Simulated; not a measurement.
# Barrier of one jump, O in SnS2

The calculation used an electronic-structure code, DFT PBE, scalar-relativistic, plane waves, PAW. (420 eV cutoff, 2×2×2 k-mesh, Gaussian smearing of 0.02 eV, no spin polarisation)

In a supercell of 12 host sites, O trades places with a neighbouring S vacancy, moving 2.36 Å between the relaxed ends. Climbing-image nudged elastic band at fixed cell with images 0 (start) to 4 (end), the path measured over all atoms, converged to 0.05 eV/Å; the order of the saddle wasn't checked, and the small cell leaves errors of about a tenth of an eV.

Command:

```bash
dft run input.yaml --threads 4 --pin off --max-ram 8192MiB --backend cpu --events-out ev --progress --plain --runs-dir out
```

Input:

```yaml
crystal:
  lattice:
    - [0.0, 0.0, -6.8276762004]
    - [7.406249828, 0.0, 0.0]
    - [-3.703124914, -6.4140004978, 0.0]
  atoms:
    - { symbol: Sn, position: [-0.0512548135, -0.0149405399, 0.5021254343] }
    - { symbol: Sn, position: [0.0657170855, 0.4660077446, 0.4830038723] }
    - { symbol: Sn, position: [-0.0512548135, -0.0149405399, -0.0170659742] }
    - { symbol: Sn, position: [0.0079204799, 0.4984878209, -0.0007560895] }
    - { symbol: O, position: [0.8671959201, 0.8828756015, 0.1914378008] }
    - { symbol: S, position: [0.7790202959, 0.3310148683, 0.1591741154] }
    - { symbol: S, position: [0.7726689886, 0.7788357149, 0.6394178575] }
    - { symbol: S, position: [0.7790202959, 0.3310148683, 0.6718407529] }
    - { symbol: S, position: [0.2090222187, 0.7097590651, 0.3351400538] }
    - { symbol: S, position: [0.1964721371, 0.1554596642, 0.8277298321] }
    - { symbol: S, position: [0.2090222187, 0.7097590651, 0.8746190114] }
basis:
  ecutwfc: 420
  xc_grid: 2
kpoints:
  mp_grid: { grid: [2, 2, 2], shift: [0.0, 0.0, 0.0] }
hamiltonian:
  xc: pbe
scf:
  occupations: { method: gaussian, width: 0.02 }
output:
  forces: true
neb:
  images: 3
  f_tol: 0.05
  max_iterations: 70
  order_check: false
  final_atoms:
    - { symbol: Sn, position: [0.0515070581, 0.0149841937, 0.5170090716] }
    - { symbol: Sn, position: [-0.0079751573, 0.5009149803, 0.5004574902] }
    - { symbol: Sn, position: [0.0515070581, 0.0149841937, -0.0020248779] }
    - { symbol: Sn, position: [-0.0661292281, 0.5338767068, 0.0169383534] }
    - { symbol: O, position: [1.1329138356, 1.1181387093, 0.3090693546] }
    - { symbol: S, position: [0.7906651313, 0.2903875883, 0.1650535316] }
    - { symbol: S, position: [0.8041035285, 0.8448581256, 0.6724290628] }
    - { symbol: S, position: [0.7906651313, 0.2903875883, 0.6253340568] }
    - { symbol: S, position: [0.2208921413, 0.6685117042, 0.3405509487] }
    - { symbol: S, position: [0.2274083466, 0.2211111723, 0.8605555862] }
    - { symbol: S, position: [0.2208921413, 0.6685117042, 0.8279607555] }
```

Course of the band:

```csv
iteration,largest band force (eV/Å),climbing image,energies over image 0 (eV)
1,1.983,none,0.000 0.513 0.969 0.509 0.000
2,0.369,2,0.000 0.315 0.674 0.311 0.000
3,0.261,2,0.000 0.256 0.576 0.254 0.000
4,0.420,2,0.000 0.276 0.465 0.274 0.000
5,0.208,2,0.000 0.270 0.434 0.268 0.000
6,0.062,2,0.000 0.280 0.430 0.280 0.000
7,0.024,2,0.000 0.275 0.429 0.276 0.000
```

Final band:

| image | path (Å) | E − E(0) (eV) | O x (Å) | O y (Å) | O z (Å) | force on O (eV/Å) |
| --- | --- | --- | --- | --- | --- | --- |
| 0 | 0.00 | 0.000 | 5.830 | -1.228 | -5.921 | 0.01 |
| 1 | 0.85 | 0.275 | 6.126 | -1.399 | -6.316 | 0.40 |
| 2 | 1.69 | 0.429 | 6.481 | -1.604 | -6.825 | 0.00 |
| 3 | 2.54 | 0.276 | 6.839 | -1.810 | -7.338 | 0.39 |
| 4 | 3.40 | 0.000 | 7.137 | -1.982 | -7.735 | 0.00 |

Barrier 0.43 eV. Time: 92 s on 4 threads of Arm Neoverse V1, with other jobs on the host, peak memory 1.3 GiB.